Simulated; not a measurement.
## CmNi, relaxed from a CuAu-type start to space group Pm-3m (read at 0.02 Å)

The computed numbers are results of PBEsol, scalar-relativistic (collinear spin) in a plane-wave PAW code at 420 eV, 10×10×10 k-mesh, Gaussian smearing of 0.05 eV; PAW files: the program's generated set soft_2.

```yaml
crystal:
  lattice:
    - [3.33961, 0.00000, 0.00000]
    - [0.00000, 3.33961, 0.00000]
    - [0.00000, 0.00000, 3.33873]
  atoms:
    - { symbol: Cm, position: [0.00000, 0.00000, 0.00000] }
    - { symbol: Ni, position: [0.50000, 0.50000, 0.50000] }
```

The structure was built from a prototype; whether the compound forms in it isn't claimed.

Magnetic state: ferromagnetic, site spin moments Cm 6.56; Ni 0.15 μB.

**Question.** Which orbitals carry the states at the Fermi level, and how many states are there?

**Answer.** Within 0.1 eV of it: Cm 6d 41 %, Ni 3d 27 %, Cm 5f 19 % (shares among the projected shells; no valence p shell of Cm is among them; no valence p shell of Ni is among them). The density of states at the Fermi level is about 1.8 states/eV per cell, averaged over 0.3 eV.

Density of states (tetrahedra, averaged over 0.5 eV; states/eV per cell of 2 atoms; energy in eV from the Fermi level; projections on Löwdin-orthogonalised atomic orbitals, summed over sites):

```csv
E,total,Cm 5f up,Cm 5f down,Ni 3d up,Ni 3d down,Cm 6d up
-5.60,0.2,0.0,0.0,0.0,0.0,0.0
-5.10,0.2,0.0,0.0,0.0,0.0,0.0
-4.60,0.3,0.0,0.0,0.0,0.0,0.1
-4.10,0.9,0.0,0.0,0.1,0.0,0.3
-3.60,2.2,0.5,0.0,0.4,0.1,0.4
-3.10,4.2,2.1,0.0,0.8,0.3,0.4
-2.60,10.7,7.3,0.1,1.1,1.3,0.3
-2.10,7.4,2.6,0.1,1.6,2.2,0.3
-1.60,8.5,1.0,0.2,3.0,3.7,0.2
-1.10,3.2,0.3,0.1,1.5,0.8,0.2
-0.60,0.9,0.0,0.1,0.2,0.2,0.2
-0.10,1.7,0.0,0.2,0.2,0.2,0.4
0.40,2.1,0.0,0.7,0.2,0.2,0.5
0.90,5.9,0.0,4.2,0.2,0.2,0.7
1.40,7.3,0.0,6.0,0.1,0.3,0.5
1.90,3.0,0.0,1.6,0.0,0.2,0.3
2.40,1.9,0.0,0.2,0.1,0.1,0.7
2.90,0.9,0.0,0.1,0.0,0.0,0.4
3.40,1.5,0.0,0.1,0.0,0.0,0.5
3.90,1.2,0.0,0.1,0.0,0.0,0.3
4.40,1.2,0.0,0.1,0.0,0.0,0.3
4.90,1.3,0.0,0.0,0.1,0.0,0.5
```

Without a U the 5f levels of Cm lie too near the Fermi level, so their share of the states there, and what hangs on it, is overstated. Scalar-relativistic only: spin–orbit splittings of the heavy atoms' levels are missing. The run wasn't fully tested for a lower electronic state. Site moments are of spin, integrated over atomic spheres. No antiparallel order was tried.

The run behind this (2 atoms in its input, 2 SCF iterations) took 13 s on 4 threads (processor not recorded). The program was a development build.
